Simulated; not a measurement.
hypothetical Te (diamond)

```yaml
crystal:
  lattice:
    - [0.00000, 3.53029, 3.53029]
    - [3.53029, 0.00000, 3.53029]
    - [3.53029, 3.53029, 0.00000]
  atoms:
    - { symbol: Te, position: [0.25000, 0.25000, 0.25000] }
    - { symbol: Te, position: [0.00000, 0.00000, 0.00000] }
```

This relaxed cell (volume V₀) is scaled evenly in all directions, its shape held. Symmetry pins the atoms to their sites.

Calculation: PBEsol (plane waves to 420 eV, PAW, scalar-relativistic). k mesh 12×12×12 (Γ-centred), Fermi-Dirac smearing 0.05 eV. Energies are smeared free energies. Compression counts positive. Spin-orbit coupling is left out, though Te is heavy. Te was placed on the diamond prototype; in this space group it isn't among the measured cells at hand, so it is a hypothetical phase, unless it forms under other conditions. Te was relaxed with its symmetry unable to fall. The zero of ΔE is the relaxed starting cell. The last digit holds for this mesh only.

```tsv
V (Å³/atom)	ΔE (meV/atom)
39.598	49.9
40.698	withheld
41.798	11.3
42.898	2.7
43.998	0.0
45.098	2.5
46.198	9.6
47.298	20.7
48.398	35.2
```

### Question
Fit a third-order Birch-Murnaghan form (E₀, V₀, B₀, B₀′ free) to the given rows and predict ΔE at V = 40.698.

### Answer
Least squares on the 8 given rows: ΔE = E₀ + (9V₀B₀/16)·y²·[2 + (B₀′ − 4)y], y = (V₀/V)^(2/3) − 1, with V₀ = 43.990 Å³/atom, B₀ = 30.26 GPa (160.2 GPa = 1 eV/Å³; the term in eV is multiplied by 1000), B₀′ = 4.32, E₀ = 0.01 meV/atom; root-mean-square residual 0.02 meV/atom. At 40.698 the fit gives 26.7 meV/atom; the calculation gives 26.7 meV/atom, the same to the digits shown. For the pressure the fit gives 2.8 GPa against the computed 2.8 GPa.

(A scan under strain: stresses follow from slopes of the energy per volume, elastic moduli from its curvatures.)
